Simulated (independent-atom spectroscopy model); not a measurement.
## X-ray reflectivity of AlAs / ZrN / InSb / SiO₂ / MgO

Simulated: specular X-ray reflectivity by Parratt recursion with Névot-Croce roughness and Henke factors; no beam divergence or background; θ is the grazing angle of incidence, not 2θ. Photon energy 10000 eV; layers from the top.

```
layer  density (g/cm³)  thickness (nm)  roughness of its top (nm)
 AlAs             3.32            20.7                       0.92
  ZrN             6.15            7.31                       0.86
 InSb             5.19            11.7                       0.58
 SiO₂             2.09             2.5                       0.83
  MgO             3.58       substrate                        0.7
```

| θ (°) | log₁₀ R |
| --- | --- |
| 0.07 | -0.01 |
| 0.09 | -0.01 |
| 0.11 | -0.01 |
| 0.13 | -0.01 |
| 0.15 | -0.02 |
| 0.17 | -0.03 |
| 0.19 | -0.04 |
| 0.21 | -0.09 |
| 0.23 | -0.41 |
| 0.25 | -0.36 |
| 0.27 | -0.35 |
| 0.29 | -0.70 |
| 0.31 | -1.62 |
| 0.33 | -2.76 |
| 0.35 | -2.01 |
| 0.37 | -1.40 |
| 0.39 | -1.28 |
| 0.41 | -1.51 |
| 0.43 | -2.24 |
| 0.45 | -3.29 |
| 0.47 | -2.67 |
| 0.49 | -3.31 |
| 0.51 | -3.18 |
| 0.53 | -2.41 |
| 0.55 | -2.34 |
| 0.57 | -2.73 |
| 0.59 | -4.35 |
| 0.61 | -3.32 |
| 0.63 | -3.08 |
| 0.65 | -3.45 |
| 0.67 | -3.31 |
| 0.69 | -2.85 |
| 0.71 | -2.75 |
| 0.73 | -2.98 |
| 0.75 | -3.64 |
| 0.77 | -6.17 |
| 0.79 | -4.39 |
| 0.81 | -4.96 |
| 0.83 | -4.32 |
| 0.85 | -3.62 |

The reflectivity stays below one half from 0.23° on. Away from its ends the grid shows 8 minima deeper than 0.02 in log₁₀ R, and log₁₀ R is -3.6 at 0.85°.
